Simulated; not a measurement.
Values for one crystal, relaxed and computed with DFT-r²SCAN with PAW potentials; other levels are named.

```yaml
volume_per_atom: 14.72 Å³
electronic_character: metallic (no gap)
Formation energy from the elements (no fitted shifts): -0.79 eV/atom
Density of states at the Fermi level: 1.3 states/eV per atom (mean over ±0.08 eV)
```

**Question.** Pick the material that matches.
A. TiRh, L1₀ or tetragonal B2
B. BiPd, NiAs type
C. Li3Al2, R-3m (Li on 6c, Li on 3a, Al on 6c)
D. Zr2Ga, I4/mcm (Zr on 8h, Ga on 4a)

**Answer.** A, TiRh, L1₀ or tetragonal B2

Space group P4/mmm (L1₀ or tetragonal B2). The first step of the workflow began from a Materials Project structure, measured or hypothetical; the Crystallography Open Database files this formula in space group No. 123, but the cells were not matched. Its standing as an ambient phase is unchecked. Symmetry was held in the r²SCAN relaxation; its stability against distortions is not shown here. No spin polarisation was allowed. The references are the lowest solids computed at this level, not always the standard phases. Scalar-relativistic: spin–orbit coupling is off unless named, which matters more the heavier the elements.

Potentials: the later of the program's two PAW sets.
